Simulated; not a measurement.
Y3Si5:
```xyz
8
Lattice="6.4987 0.0000 0.0000 -3.2494 5.6280 0.0000 0.0000 0.0000 4.1545" Properties=species:S:1:pos:R:3 pbc="T T T"
Y     -2.0976     3.6332     0.0000
Y      4.1953     0.0000     0.0000
Y      1.1517     1.9948     0.0000
Si     3.2494     1.8760     2.0772
Si     0.0000     3.7520     2.0772
Si    -0.8533     1.4780     2.0772
Si     1.7067     0.0000     2.0772
Si     2.3960     4.1500     2.0772
```

Relaxed with PBEsol.

Task: Decompose the optical modes at the zone centre into irreducible representations, and say which are infrared and Raman allowed.

Result: Point group -6m2: Γ_opt = 2A1' + A1'' + 2A2' + 2A2'' + 5E' + 2E''. Infrared: A2'', E'. Raman: A1', E', E''.

Task: Assign frequencies (DFPT, the unnamed program at the PBEsol level (PAW)).

Result: E' 114, A1' 125, E'' 174, E' 183, A2' 186, A1' 200, A2'' 234, E' 252, E'' 254, A1'' 259, A2'' 293, A2' 325, E' 358, E' 396 cm⁻¹.

Space group P-62m. The start of the workflow was typed in or built on a structure type; neither database checked (COD, Materials Project) lists it. Whether it is the stable phase at ambient conditions was not checked. Symmetry was held in the PBEsol relaxation; of distortions, only those at the zone centre were tested. No spin polarisation was allowed. As this level gives no gap, phonon frequencies hold no LO–TO term and depend on the k-mesh and smearing (Fermi–Dirac, 0.1 eV here).

Potentials: the earlier of the program's two PAW sets. The files were generated under PBE; for other functionals the program regenerates the frozen cores, and for LDA and PBEsol the local potential too.
